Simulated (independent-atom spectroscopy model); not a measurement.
Electron backscattering and penetration of Cs₃TiF₇

Material: Cs₃TiF₇, density 4.336 g/cm³ (from a DFT-relaxed cell). Monte Carlo simulation with 6000 electron tracks, free-atom Dirac elastic cross sections and the Joy-Luo stopping power; no straggling, secondaries or channelling.

Input settings:

```yaml
task: "sem"
elements: ["Cs", "Ti", "F"]
counts: [3, 1, 7]
density: 4.336   # g/cm^3
beam_energy: [5, 7, 30]   # keV
tilt: 0   # deg
```

Beam tilt 0° from the normal.

```csv
beam (keV),backscatter coefficient,mean exit energy / beam energy,depth holding 99 % of tracks (nm),median deposition depth (nm),radius holding 90 % of exits (nm)
5,0.32,0.71,240,75,120
7,0.33,0.70,400,130,220
30,0.34,0.72,4200,1300,2300
```

Run: 1.2 s of CPU time on 1 thread of Intel(R) Xeon(R) Processor @ 2.60GHz (shared host), peak memory 0.87 GiB.
